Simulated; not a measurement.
A run. Input:

Input:
```yaml
crystal:
  lattice:
    - [2.3788394881, 1.3734236188, 4.330752066]
    - [-2.3788394881, 1.3734236188, 4.330752066]
    - [0.0, -2.7468472376, 4.330752066]
  atoms:
    - { symbol: Al, position: [0.1481569629, 0.1481569629, 0.1481569629] }
    - { symbol: Al, position: [0.8518430371, 0.8518430371, 0.8518430371] }
    - { symbol: Al, position: [0.3518430371, 0.3518430371, 0.3518430371] }
    - { symbol: Al, position: [0.6481569629, 0.6481569629, 0.6481569629] }
    - { symbol: O, position: [0.9436761888, 0.5563238112, 0.25] }
    - { symbol: O, position: [0.0563238112, 0.4436761888, 0.75] }
    - { symbol: O, position: [0.25, 0.9436761888, 0.5563238112] }
    - { symbol: O, position: [0.75, 0.0563238112, 0.4436761888] }
    - { symbol: O, position: [0.5563238112, 0.25, 0.9436761888] }
    - { symbol: O, position: [0.4436761888, 0.75, 0.0563238112] }
kpoints:
  mp_grid: { grid: [7, 7, 7] }
  band_path:
    path:
      - [[0.0, 0.0, 0.0], [0.5, 0.5, 0.5], [0.766284516, 0.233715484, 0.5]]  # Γ-T-H_2
      - [[0.5, -0.233715484, 0.233715484], [0.5, 0.0, 0.0], [0.0, 0.0, 0.0], [0.366857742, -0.366857742, 0.0]]  # H_0-L-Γ-S_0
      - [[0.633142258, 0.0, 0.366857742], [0.5, 0.0, 0.5], [0.0, 0.0, 0.0]]  # S_2-F-Γ
      - [VBM, CBM]
    npoints: 16
hamiltonian:
  xc: r2scan
  pseudopotentials: { paw: { folder: ./paw }, kind: paw }
scf:
  n_extra_bands: 20
  convergence: { dr2_threshold: 0.0000000001 }
  occupations: { method: fixed }
checkpoint: { write: static.run }
output:
  forces: true
  stress: true
  eigenvalues: true
  cutoff_correction: 700 eV
  dos:
    e_range: [-15.0, 12.0]
    de: 0.05
    nscf_kmesh: { grid: [11, 11, 11] }
    projected: { site_lists: { cell: [Al, O] } }
```

Output (shortened):

```
Pseudopotential: Al, paw, valence charge 3
Pseudopotential: O, paw, valence charge 6
Functional definition: r2SCAN
Crystal: 10 atoms, lattice volume = 84.895 Å³
Basis set: ecut = 500 eV, 2169 PW (Γ), exchange–correlation on 160×160×160 points (64 copies of the dense FFT grid, shifted against one another)
Bands: 44, of which v1, the nominal top of the filled ones, is band 24 counted from 1 (23 counted from 0)
Symmetry: 12 space group operations
Space group: R-3c (ITA 167), of the structure as read, at distance tolerance 4.4e-5 Å
k-points: 44 of 343
SCF iter   1: F=—  HF=-5592.523241 eV  |F-HF|=—  |Δ(HF+E_count)|=         —  Δρ=1.30e-1  dr2=1.38e1  dr2_τ=1.62e0  ethr=3.10e-3  ⟨swp⟩=4.8  Hψ=7059  notcnv=0  defer=727
preconditioner: auto → Resta (q_TF=auto, 2.481 Å⁻¹)
SCF iter   2: F=—  HF=-5590.384566 eV  |F-HF|=—  |Δ(HF+E_count)|=    2.14e0  Δρ=4.52e-2  dr2=9.60e-1  dr2_τ=2.71e-1  ethr=3.10e-3  ⟨swp⟩=2.8  Hψ=3672  notcnv=0  defer=764
SCF iter   3: F=—  HF=-5590.663018 eV  |F-HF|=—  |Δ(HF+E_count)|=   2.78e-1  Δρ=2.26e-2  dr2=2.44e-1  dr2_τ=2.00e-2  ethr=2.00e-3  ⟨swp⟩=2.0  Hψ=1432  notcnv=0  defer=775
SCF iter   4: F=—  HF=-5590.664447 eV  |F-HF|=—  |Δ(HF+E_count)|=   1.43e-3  Δρ=3.12e-3  dr2=6.23e-3  dr2_τ=6.10e-4  ethr=5.08e-4  ⟨swp⟩=3.1  Hψ=2449  notcnv=0  defer=780
SCF iter   5: F=—  HF=-5590.662908 eV  |F-HF|=—  |Δ(HF+E_count)|=   1.54e-3  Δρ=3.29e-4  dr2=7.86e-5  dr2_τ=8.35e-6  ethr=1.30e-5  ⟨swp⟩=2.0  Hψ=2221  notcnv=0  defer=792
SCF iter   6: F=—  HF=-5590.662906 eV  |F-HF|=—  |Δ(HF+E_count)|=   2.56e-6  Δρ=7.23e-5  dr2=3.75e-6  dr2_τ=2.31e-7  ethr=1.64e-7  ⟨swp⟩=2.1  Hψ=2311  notcnv=0  defer=760
SCF iter   7: F=—  HF=-5590.662904 eV  |F-HF|=—  |Δ(HF+E_count)|=   1.16e-6  Δρ=4.29e-6  dr2=8.77e-9  dr2_τ=6.86e-10  ethr=7.82e-9  ⟨swp⟩=2.8  Hψ=2904  notcnv=0  defer=618
SCF iter   8: F=-5590.662904 eV  HF=-5590.662904 eV  |F-HF|=3.91e-11  |Δ(HF+E_count)|=  2.78e-10  Δρ=3.86e-7  dr2=6.75e-11  dr2_τ=9.96e-12  ethr=1.00e-12  ⟨swp⟩=11.3  Hψ=13939  notcnv=0
SCF 1 converged in 8 iterations: F = -5590.662904 eV  dr2 = 6.75e-11
NSCF: frozen V_eff on 32 k-points
NSCF: frozen V_eff on 32 k-points
NSCF: frozen V_eff on 32 k-points
NSCF: frozen V_eff on 1 k-points
NSCF: frozen V_eff on 3 k-points
NSCF: frozen V_eff on 3 k-points
NSCF: frozen V_eff on 3 k-points
NSCF: frozen V_eff on 3 k-points
NSCF: frozen V_eff on 132 k-points
NSCF: frozen V_eff on 146 k-points
SCF converged after 8 iterations
Free energy (F): -5590.662904 eV
Harris-Foulkes:  -5590.662904 eV  (|F-HF|=3.91e-11)
Internal energy: -5590.662904 eV  (E = F + TS)
E sigma→0 (E₀):  -5590.662904 eV
Estimated correction to a cutoff of 700 eV: -0.020751 eV
Fermi energy:    7.311670 eV
--- Per-component energies (eV) ---
  E_band       = 32.799557
  E_kinetic    = 1151.843034
  E_local      = -1969.909226  (includes V_loc(G=0)·N_el)
  E_nonlocal   = 345.029456
  E_hartree    = 754.091241
  E_xc         = -581.153213
  E_vxc        = -760.445065  (∫ρ·V_xc dr)
  E_paw        = -2891.845094  (= ΣΔE_a)
  E_vpaw       = -287.838461  (= ΣTr[D̂ρ^β])
  E_aug_tail   = 0.001626  (compensation charges beyond the density's cutoff)
  E_vtau       = 45.935873  (kinetic-family band-sum trace: ∫τ·v_τ [+ j·A + Jᵃ·Aᵃ] dr)
  E_ewald      = -2398.288649
  E_core_change = -0.432079  (= ΣΔE_core)
  E_smearing   =  0.000000  (= −TS)
  E_closure    = 0.000000  (closes the sum)
  Σ components = -5590.662904   (vs F -5590.662904, Δ=0.00e0)
  [band-id]    e_kinetic+e_local+e_nonlocal+2·e_hartree+e_vxc+e_vpaw+e_augmentation_tail+e_vtau = 32.799719   (vs E_band 32.799557, Δ=1.62e-4)
--- Forces (eV/Å), atoms counted from 1 ---
  atom   1  Al     0.00000000     0.00000000    -0.00008650
  atom   2  Al     0.00000000     0.00000000     0.00008650
  atom   3  Al     0.00000000     0.00000000     0.00008650
  atom   4  Al     0.00000000     0.00000000    -0.00008650
  atom   5  O     -0.00031439     0.00000000     0.00000000
  atom   6  O      0.00031439     0.00000000     0.00000000
  atom   7  O      0.00015720    -0.00027227     0.00000000
  atom   8  O     -0.00015720     0.00027227     0.00000000
  atom   9  O      0.00015720     0.00027227     0.00000000
  atom  10  O     -0.00015720    -0.00027227     0.00000000
  max |Σ_I F_I| component: 8.73e-18 eV/Å
--- Stress (GPa, compression-positive) ---
        0.012142       0.000000       0.000000
        0.000000       0.012142       0.000000
        0.000000       0.000000      -0.000008
  P = ⅓ Tr σ = 0.0081 GPa (0.081 kbar)
--- Band table (eV; the first three rows and the last of 44) ---
  k-point 0: bands = ["-12.8734", "-10.5949", "-10.3191", "-10.3191", "-10.0114", "-10.0114", "0.3702", "1.3814", "1.7077", "1.7077", "2.8243", "2.9392", "2.9392", "3.9753", "4.3831", "5.8540", "5.8540", "5.9778", "5.9778", "6.7932", "6.7932", "7.2661", …
  k-point 1: bands = ["-12.7685", "-10.6377", "-10.3859", "-10.3399", "-10.0603", "-10.0175", "0.4863", "1.1408", "1.5766", "2.2278", "2.3314", "2.8688", "3.6705", "4.4008", "4.5920", "5.4688", "5.8033", "5.8868", "6.0572", "6.5534", "6.6349", "7.0017", …
  k-point 2: bands = ["-12.4665", "-10.9488", "-10.3745", "-10.3694", "-10.1739", "-10.0576", "0.6748", "1.2370", "1.2575", "2.1602", "2.7918", "3.2357", "4.4772", "4.5783", "5.0601", "5.2778", "5.4073", "5.6012", "5.9090", "5.9104", "6.4884", "6.8080", …
  k-point 43: bands = ["-11.8937", "-11.7369", "-10.4386", "-10.3487", "-10.0849", "-10.0474", "1.5420", "1.6489", "2.5022", "2.5212", "2.9246", "3.3207", "3.4703", "3.6584", "4.6584", "4.8696", "4.9606", "5.4306", "5.6285", "5.7890", "6.6935", "6.6997", …
```

Cost: very roughly 100 core-seconds on shared cores.

Symmetry was held in the r²SCAN relaxation.

Potentials: the earlier of the program's two PAW sets. The files were generated under PBE; for other functionals the program regenerates the frozen cores, and for LDA and PBEsol the local potential too.

The program is a plane-wave DFT code.
